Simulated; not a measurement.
Before relaxation, Se put at a top Si site (Ta2Si, I4/mcm (No. 140), (1 0 1) face):

```yaml
crystal:
  lattice:
    - [5.01794, 0.00000, 0.00000]
    - [1.26544, 4.85576, 0.00000]
    - [0.00000, 0.00000, 25.51926]
  atoms:
    - { symbol: Ta, position: [0.23292, 0.55906, 0.33308] }
    - { symbol: Si, position: [0.69791, 0.69791, 0.34635] }
    - { symbol: Ta, position: [0.83676, 0.16289, 0.35962] }
    - { symbol: Ta, position: [0.35766, 0.03153, 0.40939] }
    - { symbol: Si, position: [0.49651, 0.49651, 0.42266] }
    - { symbol: Ta, position: [0.96150, 0.63537, 0.43593] }
    - { symbol: Ta, position: [0.83087, 0.15322, 0.48592] }
    - { symbol: Si, position: [0.28969, 0.29713, 0.49799] }
    - { symbol: Ta, position: [0.44137, 0.76151, 0.51330] }
    - { symbol: Ta, position: [0.95647, 0.63185, 0.55902] }
    - { symbol: Si, position: [0.10855, 0.09407, 0.58186] }
    - { symbol: Ta, position: [0.58081, 0.25252, 0.57923] }
    - { symbol: Se, position: [0.10855, 0.09407, 0.67277] }
```

Level of theory: DFT PBEsol, scalar-relativistic, plane waves, PAW. Cutoff 420 eV; k points 6×6×1 on the computed 13-atom cell (Γ-centred); Gaussian smearing, width 0.10 eV; no spin polarisation. A dipole correction removes the field between periodic images along c.

Atoms 1, 2, 3, 4, 5, 6 (counted from 1) are held. The cell is fixed. Force threshold 0.03 eV/Å.

Question: Where does it end?

Answer: The energy falls by 1.916 eV in 14 steps, to:

```
CELL_PARAMETERS angstrom
5.01794 0.00000 0.00000
1.26544 4.85576 0.00000
0.00000 0.00000 25.51926
ATOMIC_POSITIONS crystal
Ta 0.23292 0.55906 0.33308
Si 0.69791 0.69791 0.34635
Ta 0.83676 0.16289 0.35962
Ta 0.35766 0.03153 0.40939
Si 0.49651 0.49651 0.42266
Ta 0.96150 0.63537 0.43593
Ta 0.83106 0.15492 0.48777
Si 0.29202 0.29426 0.49764
Ta 0.44029 0.75787 0.51213
Ta 0.95491 0.62413 0.55977
Si 0.10937 0.07581 0.57965
Ta 0.55807 0.27703 0.58406
Se 0.86340 0.42543 0.65060
```

The end is the local minimum or symmetric point that this start leads to. The slab is only 6.5 Å thick, so the energy isn't converged with thickness.

Spin–orbit coupling is left out, which can shift energies with elements as heavy as these.

Cost: 1 run of about 36 core-minutes, on Intel Xeon Processor @ 2.70GHz (shared hosts).